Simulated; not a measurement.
**RaSe in the zincblende structure**

Method: PBE, scalar-relativistic; no spin polarisation; PAW, 600 eV, 6×6×6 k-mesh, Gaussian smearing of 0.05 eV. The datasets are the program's generated set soft_2.

```
Ra Se
1.0
     0.00000    3.76441    3.76441
     3.76441    0.00000    3.76441
     3.76441    3.76441    0.00000
Ra Se
1 1
Direct
  0.00000 0.00000 0.00000
  0.25000 0.25000 0.25000
```

This is a trial structure: the heavier alkaline earths' oxides and chalcogenides take the rock-salt structure.

Cell and atoms are those of this level's equilibrium.

The cell has space group F-43m (read at 0.01 Å). In it the stress is 0.00, 0.00, 0.00, 0.00, 0.00, 0.00 GPa and the largest force component 0.000 eV/Å. Each change below starts from this cell, without further relaxation. Stress is in GPa, positive in compression, in the order xx, yy, zz, yz, xz, xy; energies are counted from the cell above.

Problem. What happens when atom 2 (Se) is moved by 0.12 Å along y?

Solution. The energy changes by 21.0 meV per cell, and the force on it along the shift is -0.350 eV/Å (−F/u = 2.91 eV/Å²). Stress: 0.13, 0.02, 0.13, 0.00, -0.81, 0.00. The gap on the mesh goes from 1.98 eV to 1.97 eV.
```
atom  Fx (eV/Å)      Fy     Fz
 Ra1      0.000   0.349  0.000
 Se2      0.000  -0.350  0.000
```
In a harmonic crystal the energy would rise by −½F·u = ½ × 2.91 × 0.12² eV = 21.0 meV, which matches.

Problem. What happens when atom 1 (Ra) is moved by 0.05 Å along x?

Solution. The energy changes by 3.6 meV per cell, and the force on it along the shift is -0.146 eV/Å (−F/u = 2.91 eV/Å²). Stress: 0.00, 0.02, 0.02, 0.33, 0.00, 0.00.
| atom | Fx (eV/Å) | Fy | Fz |
| --- | --- | --- | --- |
| Ra1 | -0.146 | 0.000 | 0.000 |
| Se2 | 0.146 | 0.000 | 0.000 |
In a harmonic crystal the energy would rise by −½F·u = ½ × 2.91 × 0.05² eV = 3.6 meV, which matches.

Problem. A single strain component, atoms carried along, gave the stress 0.01, 0.01, 0.01, 0.00, 0.31, 0.00. Which component, and about how large?

Solution. An engineering strain of -2 % in xz; the energy changes by 2.1 meV per cell.

Problem. What stress follows from an engineering strain of 1 % in xz, atoms carried along?

Solution. 0.00, 0.00, 0.00, 0.00, -0.15, 0.00 GPa; the energy changes by 0.5 meV per cell.
| atom | Fx (eV/Å) | Fy | Fz |
| --- | --- | --- | --- |
| Ra1 | 0.000 | 0.044 | 0.000 |
| Se2 | 0.000 | -0.044 | 0.000 |
The change of the stress over the strain gives a clamped-atom stiffness of about 15.4 GPa for this component.

Problem. All atoms and the cell are disturbed at random:
```
CELL_PARAMETERS angstrom
-0.03239 3.87924 3.78958
3.74206 -0.01560 3.77279
3.72474 3.84514 0.00172
ATOMIC_POSITIONS crystal
Ra 0.01215 0.99211 0.00271
Se 0.23785 0.25789 0.24729
```
Give the energy change, the stress and the forces.

Solution. 30.9 meV per cell; stress -0.39, -0.58, -0.40, -0.22, 0.66, 0.30 GPa. The gap on the mesh goes from 1.98 eV to 1.93 eV.
| atom | Fx (eV/Å) | Fy | Fz |
| --- | --- | --- | --- |
| Ra1 | 0.084 | -0.313 | -0.102 |
| Se2 | -0.084 | 0.313 | 0.102 |

Problem. All atoms and the cell are disturbed at random:
```xyz
2
Lattice="0.0349 3.7790 3.8148 3.8055 0.0454 3.8042 3.7945 3.7574 0.0564" Properties=species:S:1:pos:R:3 pbc="T T T"
Ra    0.0384   -0.0129   -0.0544
Se    1.8704    1.9083    1.9732
```
Give the energy change, the stress and the forces.

Solution. 29.6 meV per cell; stress 0.02, 0.09, -0.02, 0.31, -0.41, -0.83 GPa. The gap on the mesh goes from 1.98 eV to 1.96 eV.
```tsv
atom	Fx (eV/Å)	Fy	Fz
Ra1	-0.184	0.173	0.358
Se2	0.184	-0.173	-0.358
```

Kohn–Sham gaps of semilocal functionals lie under measured ones, often by a third or more. No spin–orbit coupling, a notable omission for heavy elements.

Run times: 7 timed runs behind this (PBE single point; inputs of 2 atoms) needed 8.3 to 23 s of wall time each (median 11 s), on 2 threads of Arm Neoverse V2. Launch command: `dft run input.yaml --threads 2 --pin off --max-ram 3072MiB --backend cpu --events-out ev --progress --plain --runs-dir out`. The hosts were shared with other jobs. The program was a development build.
